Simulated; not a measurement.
SiS2 (space group I-42d)

```
SiS2
1.0
   -2.68646     2.68646     4.30813
    2.68646    -2.68646     4.30813
    2.68646     2.68646    -4.30813
Si S
2 4
Direct
  0.75000   0.25000   0.50000
  0.00000   0.00000   0.00000
  0.10798   0.12500   0.48298
  0.87500   0.35798   0.98298
  0.64202   0.62500   0.51702
  0.37500   0.89202   0.01702
```

A phonon eigenvector at Γ is frozen into this cell: atom i moves by Q times the vector below, so Q is the largest atomic displacement, in Å. The cell is held.

```tsv
atom	x	y	z
Si1	0.000	0.000	1.000
Si2	0.000	0.000	1.000
S3	0.618	0.000	-0.438
S4	0.000	0.618	-0.438
S5	-0.618	0.000	-0.438
S6	0.000	-0.618	-0.438
```

Calculation: LDA (plane waves to 420 eV, PAW, scalar-relativistic). k mesh 9×9×9 (Γ-centred), Fermi-Dirac smearing 0.05 eV. The energy includes the smearing's −TS. SiS2 was relaxed with its symmetry unable to fall. This is one of several known forms of SiS2; the measured ambient cells at hand have space group No. 72. ΔE is measured from the undisplaced structure.

```json
[
 {"Q (Å)": "-0.1000", "ΔE (meV/cell)": "504"},
 {"Q (Å)": "-0.0833", "ΔE (meV/cell)": "350"},
 {"Q (Å)": "-0.0667", "ΔE (meV/cell)": "withheld"},
 {"Q (Å)": "-0.0500", "ΔE (meV/cell)": "126"},
 {"Q (Å)": "-0.0333", "ΔE (meV/cell)": "56"},
 {"Q (Å)": "-0.0167", "ΔE (meV/cell)": "14"},
 {"Q (Å)": "0.0000", "ΔE (meV/cell)": "0"},
 {"Q (Å)": "0.0167", "ΔE (meV/cell)": "14"},
 {"Q (Å)": "0.0333", "ΔE (meV/cell)": "56"},
 {"Q (Å)": "0.0500", "ΔE (meV/cell)": "126"},
 {"Q (Å)": "0.0667", "ΔE (meV/cell)": "withheld"},
 {"Q (Å)": "0.0833", "ΔE (meV/cell)": "350"},
 {"Q (Å)": "0.1000", "ΔE (meV/cell)": "504"}
]
```

Problem. Fit an even polynomial form (powers 2, 4) to the given rows and predict ΔE at Q = 0.0667.

Solution. Least squares on the 11 given rows: ΔE = (50470)·Q² + (-6592)·Q⁴, in meV/cell with Q in Å; root-mean-square residual 0.1 meV/cell. At 0.0667 the fit gives 224 meV/cell; the calculation gives 224 meV/cell, the same to the digits shown. The quadratic term alone would give 225 meV/cell.

(A displaced cell: forces are minus the slopes of the energy, force constants its curvatures, and phonons follow from these.)
